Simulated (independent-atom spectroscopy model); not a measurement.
X-ray reflectivity of Pt / SiC

Simulated: specular X-ray reflectivity by Parratt recursion with Névot-Croce roughness and Henke factors; no beam divergence or background; θ is the grazing angle of incidence, not 2θ. Photon energy 8047.8 eV; layers from the top.

| layer | density (g/cm³) | thickness (nm) | roughness of its top (nm) |
| --- | --- | --- | --- |
| Pt | 18.7 | 13.8 | 0.58 |
| SiC | 3.21 | substrate | 0.13 |

| θ (°) | log₁₀ R |
| --- | --- |
| 0.1 | -0.02 |
| 0.15 | -0.03 |
| 0.2 | -0.04 |
| 0.25 | -0.05 |
| 0.3 | -0.06 |
| 0.35 | -0.07 |
| 0.4 | -0.10 |
| 0.45 | -0.13 |
| 0.5 | -0.19 |
| 0.55 | -0.35 |
| 0.6 | -0.87 |
| 0.65 | -1.38 |
| 0.7 | -1.09 |
| 0.75 | -1.25 |
| 0.8 | -1.85 |
| 0.85 | -2.69 |
| 0.9 | -1.95 |
| 0.95 | -1.78 |
| 1 | -1.93 |
| 1.05 | -2.44 |
| 1.1 | -4.03 |
| 1.15 | -2.80 |
| 1.2 | -2.40 |
| 1.25 | -2.38 |
| 1.3 | -2.63 |
| 1.35 | -3.28 |
| 1.4 | -4.59 |
| 1.45 | -3.19 |
| 1.5 | -2.89 |
| 1.55 | -2.89 |
| 1.6 | -3.14 |
| 1.65 | -3.73 |
| 1.7 | -4.33 |
| 1.75 | -3.61 |
| 1.8 | -3.33 |
| 1.85 | -3.32 |
| 1.9 | -3.52 |
| 1.95 | -3.95 |
| 2 | -4.31 |
| 2.05 | -3.97 |
| 2.1 | -3.73 |
| 2.15 | -3.70 |
| 2.2 | -3.84 |
| 2.25 | -4.12 |
| 2.3 | -4.36 |
| 2.35 | -4.25 |
| 2.4 | -4.08 |
| 2.45 | -4.03 |
| 2.5 | -4.11 |
| 2.55 | -4.29 |
| 2.6 | -4.46 |
| 2.65 | -4.45 |
| 2.7 | -4.36 |
| 2.75 | -4.32 |
| 2.8 | -4.36 |
| 2.85 | -4.47 |
| 2.9 | -4.59 |
| 2.95 | -4.62 |
| 3 | -4.59 |
| 3.05 | -4.57 |

The reflectivity stays below one half from 0.55° on. Away from its ends the grid shows 9 minima deeper than 0.02 in log₁₀ R, and log₁₀ R is -4.6 at 3.05°.
